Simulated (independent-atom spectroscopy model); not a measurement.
## Angle-resolved photoemission from 3.1 nm Cr on Si

Model calculation of the angle-resolved photoelectron peak ratio of a uniform film on a substrate, with effective attenuation lengths from TPP-2M inelastic mean free paths (nominal band gaps) corrected for elastic scattering by the single-scattering albedo, Dirac-Hartree-Slater cross sections, magic-angle geometry in the dipole approximation. Angles are from the surface normal. Film Cr (6.79 g/cm³) on Si (2.33 g/cm³), photon energy 1486.7 eV, peaks Cr 2p3/2 (film) and Si 2s (substrate).

Attenuation lengths: 1.30 nm for the film peak in the film, 1.81 nm for the substrate peak in the film and 2.75 nm in the substrate.

The ratio is R = R∞·[1 − exp(−d/(L_f cos θ))]/exp(−d/(L_s cos θ)), with L_f and L_s the first two lengths and R∞ = 5.929 the ratio of the bulk signals, which holds the third.

| emission angle (°) | film/substrate ratio |
| --- | --- |
| 0 | 29.7 |
| 10 | 30.6 |
| 20 | 33.6 |
| 30 | 39.9 |
| 40 | 52.7 |
| 45 | 64.2 |
| 50 | 82.6 |
| 55 | 115 |
